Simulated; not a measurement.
How far is this GePd2 from the hull?

Theory: DFT PBE, scalar-relativistic, plane waves, PAW. All cells share a 420 eV cutoff and Γ-centred k meshes spaced at most about 0.3 Å⁻¹ (about 0.25 or finer for metals, 2π included). No spin polarisation.

Energies over the elements count from the elements' standard structures at the same level, with no fitted energy shifts.

These are static total energies at zero pressure.

The competitors are the elements and 5 reference phases of this chemical system (from databases or known types: Ge8Pd21, GePd, GePd2, GePd3, GePd5), relaxed at the same level; other known phases may be missing.

The candidate was reached from: random cell.

```xyz
3
Lattice="4.6082 0.0000 0.0000 -2.3041 3.9908 0.0000 0.0000 0.0000 2.7603" Properties=species:S:1:pos:R:3 pbc="T T T"
Ge    0.0000    0.0000    1.3802
Pd    0.0000    2.6605    1.3802
Pd    2.3041    1.3303    1.3802
```

Question: Where does it stand against these competitors?

Answer: Not the lowest form: another structure of the same formula lies lower. Its formation energy is -0.050 eV/atom. The lowest competing phase at this composition is this:

```tsv
phase	space group	source	share of atoms	ΔE_f (eV/atom)
GePd2	P-62m (No. 189)	Materials Project	1.0000	-0.534
```

The candidate lies 0.48 eV/atom above this phase. The candidate matches no cell in the subsets of the Crystallography Open Database and the Materials Project at hand. The margin is far too high for a likely synthesis.
